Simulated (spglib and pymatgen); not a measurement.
**MgSe in F-43m**

Space group F-43m (No. 216); a = 5.9379 Å, b = 5.9379 Å, c = 5.9379 Å, α = 90.00°, β = 90.00°, γ = 90.00°

| atom | site | symmetry | x | y | z |
|---|---|---|---|---|---|
| Mg | 4a | -43m | 0.0000 | 0.0000 | 0.0000 |
| Se | 4c | -43m | 0.2500 | 0.2500 | 0.2500 |

Q: How many optical modes are there at Γ, of which symmetry, and which show in IR and Raman spectra?

A: Point group -43m, 2 atoms in the primitive cell, 6 modes. Γ = 2T2. Acoustic: T2. IR active: T2. Raman active: T2. Silent: none. (Labels as in phonopy's character tables, standard setting.)

Coordinates from mp-13031 of the Materials Project (computed, not measured). Worked out with spglib and pymatgen to 0.01 Å.
